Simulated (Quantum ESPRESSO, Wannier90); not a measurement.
## Wannierisation of WSe$_{2}$ monolayer

Materials Project entry mp-1821; symmetrised, unrelaxed at this level. Computed values, not measurements, from PBEsol: Quantum ESPRESSO (norm-conserving PseudoDojo potentials, cutoff 69 Ry, no spin polarisation, no spin-orbit coupling) on a Γ-centred 12×12×1 mesh, then Wannier90. Density: 12×12×1 mesh, cold smearing 0.01 Ry. The layer is cut from the bulk entry, unrelaxed, and repeats every 17.3 Å along c. Spin-orbit coupling is left out although heavy elements are present.

On the energy scale of pw.x, whose zero is arbitrary, the valence-band maximum lies at 1.46 eV.

Input w.win:

```
num_bands = 21
num_wann = 11
exclude_bands = 1-16
num_iter = 800
conv_tol = 1.0e-6
conv_window = 4
dis_num_iter = 1000
dis_conv_tol = 1.0e-6
dis_froz_max = 4.47
num_cg_steps = 100
write_hr = true
write_u_matrices = true
begin projections
f=-0.32411,0.34942,-0.00107: d
f=0.33924,-0.33383,-0.09858: p
f=0.33584,-0.34647,0.09669: p
end projections
begin unit_cell_cart
ang
    3.3199301218    0.0000000000    0.0000000000
   -1.6599650609    2.8751438242    0.0000000000
    0.0000000000    0.0000000000   17.3243999800
end unit_cell_cart
begin atoms_frac
W   -0.3333333333  0.3333333333  0.0000000000
Se   0.3333333333 -0.3333333333 -0.0959456023
Se   0.3333333333 -0.3333333333  0.0959456023
end atoms_frac
mp_grid = 12 12 1
begin kpoints
0.0000000000 0.0000000000 0.0000000000
0.0000000000 0.0833333333 0.0000000000
0.0000000000 0.1666666667 0.0000000000
... (141 more lines: the 12x12x1 mesh through Gamma)
end kpoints
```

Input of pw2wannier90.x that gives the overlap and projection files (equivalent; here they were cut from one run over all bands):

```
&inputpp
  outdir = './out'
  prefix = 'pwscf'
  seedname = 'w'
  write_amn = .true.
  write_mmn = .true.
/
```

Output w.wout (banner and timings cut):

```
                                    ------
                                    SYSTEM
                                    ------

                              Lattice Vectors (Ang)
                    a_1     3.319930   0.000000   0.000000
                    a_2    -1.659965   2.875144   0.000000
                    a_3     0.000000   0.000000  17.324400

                   Unit Cell Volume:     165.36619  (Ang^3)

                        Reciprocal-Space Vectors (Ang^-1)
                    b_1     1.892566   1.092673  -0.000000
                    b_2     0.000000   2.185346   0.000000
                    b_3     0.000000  -0.000000   0.362678

 *----------------------------------------------------------------------------*
 |   Site       Fractional Coordinate          Cartesian Coordinate (Ang)     |
 +----------------------------------------------------------------------------+
 | w    1  -0.33333   0.33333   0.00000   |   -1.65997   0.95838   0.00000    |
 | se   1   0.33333  -0.33333  -0.09595   |    1.65997  -0.95838  -1.66220    |
 | se   2   0.33333  -0.33333   0.09595   |    1.65997  -0.95838   1.66220    |
 *----------------------------------------------------------------------------*
                                ------------
                                K-POINT GRID
                                ------------

             Grid size = 12 x 12 x  1      Total points =  144

 *---------------------------------- MAIN ------------------------------------*
 |  Number of Wannier Functions               :                11             |
 |  Number of Objective Wannier Functions     :                11             |
 |  Number of input Bloch states              :                21             |
 |  Output verbosity (1=low, 5=high)          :                 1             |
 |  Timing Level (1=low, 5=high)              :                 1             |
 |  Optimisation (0=memory, 3=speed)          :                 3             |
 |  Length Unit                               :               Ang             |
 |  Post-processing setup (write *.nnkp)      :                 F             |
 |  Using Gamma-only branch of algorithms     :                 F             |
 *----------------------------------------------------------------------------*
 *------------------------------- WANNIERISE ---------------------------------*
 |  Total number of iterations                :               800             |
 |  Number of CG steps before reset           :               100             |
 |  Trial step length for line search         :             2.000             |
 |  Convergence tolerence                     :         0.100E-05             |
 |  Convergence window                        :                 4             |
 |  Iterations between writing output         :                 1             |
 |  Iterations between backing up to disk     :               100             |
 |  Write r^2_nm to file                      :                 F             |
 |  Write xyz WF centres to file              :                 F             |
 |  Write on-site energies <0n|H|0n> to file  :                 F             |
 |  Use guiding centre to control phases      :                 F             |
 |  Use phases for initial projections        :                 F             |
 *----------------------------------------------------------------------------*
 *------------------------------- DISENTANGLE --------------------------------*
 |  Using band disentanglement                :                 T             |
 |  Total number of iterations                :              1000             |
 |  Mixing ratio                              :             0.500             |
 |  Convergence tolerence                     :         1.000E-06             |
 |  Convergence window                        :                 3             |
 *----------------------------------------------------------------------------*
 *-------------------------------- PLOTTING ----------------------------------*
 |  Plotting Hamiltonian in WF basis          :                 T             |
 *----------------------------------------------------------------------------*

 *---------------------------------- K-MESH ----------------------------------*
 +----------------------------------------------------------------------------+
 |                    Distance to Nearest-Neighbour Shells                    |
 |                    ------------------------------------                    |
 |          Shell             Distance (Ang^-1)          Multiplicity         |
 |          -----             -----------------          ------------         |
 |             1                   0.182112                      6            |
 |             2                   0.315428                      6            |
 |             3                   0.362678                      2            |
 |             4                   0.364224                      6            |
 |             5                   0.405833                     12            |
 |             6                   0.480656                     12            |
 |             7                   0.481824                     12            |
 |             8                   0.513999                     12            |
       ... (lines left out)
 +----------------------------------------------------------------------------+
 | The b-vectors are chosen automatically                                     |
 | SVD found small singular value, Rejecting this shell and trying the next   |
 | The following shells are used:                       1,  3                 |
 +----------------------------------------------------------------------------+
 |                        Shell   # Nearest-Neighbours                        |
 |                        -----   --------------------                        |
 |                          1               6                                 |
 |                          2               2                                 |
 +----------------------------------------------------------------------------+
 | Completeness relation is fully satisfied [Eq. (B1), PRB 56, 12847 (1997)]  |
 +----------------------------------------------------------------------------+
 |                  b_k Vectors (Ang^-1) and Weights (Ang^2)                  |
 |                  ----------------------------------------                  |
 |            No.         b_k(x)      b_k(y)      b_k(z)        w_b           |
 |            ---        --------------------------------     --------        |
 |             1         0.000000    0.182112    0.000000    10.050800        |
 |             2         0.157714    0.091056    0.000000    10.050800        |
 |             3         0.000000   -0.182112    0.000000    10.050800        |
 |             4         0.157714   -0.091056    0.000000    10.050800        |
 |             5        -0.157714   -0.091056    0.000000    10.050800        |
 |             6        -0.157714    0.091056    0.000000    10.050800        |
 |             7         0.000000    0.000000    0.362678     3.801252        |
 |             8         0.000000    0.000000   -0.362678     3.801252        |
 +----------------------------------------------------------------------------+
 |                           b_k Directions (Ang^-1)                          |
 |                           -----------------------                          |
 |            No.           x           y           z                         |
 |            ---        --------------------------------                     |
 |             1         0.000000    0.182112    0.000000                     |
 |             2         0.157714    0.091056    0.000000                     |
 |             3         0.157714   -0.091056    0.000000                     |
 |             4         0.000000    0.000000    0.362678                     |
 +----------------------------------------------------------------------------+

 Starting a new Wannier90 calculation ...

 Reading overlaps from w.mmn

 Reading projections from w.amn

 *------------------------------- DISENTANGLE --------------------------------*
 +----------------------------------------------------------------------------+
 |                              Energy  Windows                               |
 |                              ---------------                               |
 |                   Outer:   -4.84560  to   13.39542  (eV)                   |
 |                   Inner:   -4.84560  to    4.47000  (eV)                   |
 +----------------------------------------------------------------------------+
   Number of target bands to extract:   11

                   Unitarised projection of Wannier functions
                   ------------------------------------------
   A_mn = <psi_m|g_n> --> S = A.A^+ --> U = S^-1/2.A
   In dis_project... done
   Using an inner window (linner = T)
   In dis_proj_froz... done

                   Extraction of optimally-connected subspace
                   ------------------------------------------
 +---------------------------------------------------------------------+<-- DIS
 |  Iter     Omega_I(i-1)      Omega_I(i)      Delta (frac.)           |<-- DIS
 +---------------------------------------------------------------------+<-- DIS
       1      22.35772925      21.62047982       3.410E-02    <-- DIS
       2      21.59576467      21.47683713       5.537E-03    <-- DIS
       3      21.47462169      21.38567739       4.159E-03    <-- DIS
       4      21.38644541      21.32530753       2.867E-03    <-- DIS
       5      21.32417116      21.28398097       1.888E-03    <-- DIS
       6      21.28058453      21.25488632       1.209E-03    <-- DIS
       ... (lines left out)
      63      21.16328248      21.16330253      -9.474E-07    <-- DIS
      64      21.16328282      21.16330116      -8.667E-07    <-- DIS
      65      21.16328315      21.16329993      -7.930E-07    <-- DIS

             <<<      Delta < 1.000E-06  over  3 iterations     >>>
             <<< Disentanglement convergence criteria satisfied >>>

        Final Omega_I    21.16329993 (Ang^2)

 +----------------------------------------------------------------------------+

 Writing checkpoint file w.chk... done

 *------------------------------- WANNIERISE ---------------------------------*
 +--------------------------------------------------------------------+<-- CONV
 | Iter  Delta Spread     RMS Gradient      Spread (Ang^2)            |<-- CONV
 +--------------------------------------------------------------------+<-- CONV

 ------------------------------------------------------------------------------
 Initial State
  WF centre and spread    1  ( -1.660267,  0.959493, -0.000223 )     1.91850324
  WF centre and spread    2  ( -1.659229,  0.981712, -0.002366 )     1.84881080
  WF centre and spread    3  ( -1.660203,  0.935355, -0.000380 )     1.85041366
  WF centre and spread    4  ( -1.660247,  1.075817, -0.000069 )     2.05282029
  WF centre and spread    5  ( -1.660503,  0.845434, -0.000139 )     2.06148313
  WF centre and spread    6  (  1.660307, -0.959416, -1.760146 )     2.23784725
  WF centre and spread    7  (  1.659795, -0.983525, -1.603438 )     2.18913842
  WF centre and spread    8  (  1.660153, -0.932859, -1.604693 )     2.17676351
  WF centre and spread    9  (  1.660980, -0.961691,  1.759327 )     2.21778938
  WF centre and spread   10  (  1.660044, -0.983967,  1.603332 )     2.16339163
  WF centre and spread   11  (  1.660454, -0.933812,  1.605198 )     2.15820178
  Sum of centres and spreads (  1.661284, -0.957459, -0.003598 )    22.87516309

      0     0.229E+02     0.0000000000       22.8751631214  <-- CONV
        O_D=      0.0650092 O_OD=      1.6468540 O_TOT=     22.8751631 <-- SPRD
 ------------------------------------------------------------------------------
      1    -0.879E-01     0.3074742352       22.7872633764  <-- CONV
        O_D=      0.0567050 O_OD=      1.5672585 O_TOT=     22.7872634 <-- SPRD
      2    -0.849E-01     0.3508034516       22.7023655766  <-- CONV
        O_D=      0.0531509 O_OD=      1.4859147 O_TOT=     22.7023656 <-- SPRD
      3    -0.564E-01     0.2933831181       22.6459793908  <-- CONV
        O_D=      0.0512968 O_OD=      1.4313827 O_TOT=     22.6459794 <-- SPRD
      4    -0.287E-01     0.2222272672       22.6172974342  <-- CONV
        O_D=      0.0497301 O_OD=      1.4042674 O_TOT=     22.6172974 <-- SPRD
      5    -0.131E-01     0.1551624269       22.6042454853  <-- CONV
        O_D=      0.0490793 O_OD=      1.3918663 O_TOT=     22.6042455 <-- SPRD
       ... (lines left out)
     58    -0.591E-06     0.0010533016       22.5915528320  <-- CONV
        O_D=      0.0460378 O_OD=      1.3822151 O_TOT=     22.5915528 <-- SPRD
     59    -0.178E-06     0.0006214532       22.5915526535  <-- CONV
        O_D=      0.0460367 O_OD=      1.3822161 O_TOT=     22.5915527 <-- SPRD
     60    -0.812E-07     0.0003779268       22.5915525723  <-- CONV
        O_D=      0.0460362 O_OD=      1.3822165 O_TOT=     22.5915526 <-- SPRD
             <<<     Delta < 1.000E-06  over  4 iterations     >>>
             <<< Wannierisation convergence criteria satisfied >>>
 Final State
  WF centre and spread    1  ( -1.659969,  0.949239,  0.000074 )     1.95934071
  WF centre and spread    2  ( -1.659661,  0.989524, -0.000367 )     1.93072826
  WF centre and spread    3  ( -1.660015,  0.927076,  0.000114 )     1.92965108
  WF centre and spread    4  ( -1.659960,  1.110973,  0.000075 )     2.08657918
  WF centre and spread    5  ( -1.659982,  0.817705, -0.000071 )     2.10421354
  WF centre and spread    6  (  1.659835, -0.963611, -1.767783 )     2.10012832
  WF centre and spread    7  (  1.660094, -0.985333, -1.602619 )     2.09459172
  WF centre and spread    8  (  1.659999, -0.926701, -1.602723 )     2.09551612
  WF centre and spread    9  (  1.660155, -0.964696,  1.767515 )     2.10058167
  WF centre and spread   10  (  1.660007, -0.985415,  1.602480 )     2.09467136
  WF centre and spread   11  (  1.660052, -0.926528,  1.602712 )     2.09555057
  Sum of centres and spreads (  1.660556, -0.957765, -0.000593 )    22.59155254

         Spreads (Ang^2)       Omega I      =    21.163299929
        ================       Omega D      =     0.046036159
                               Omega OD     =     1.382216484
    Final Spread (Ang^2)       Omega Total  =    22.591552572
```
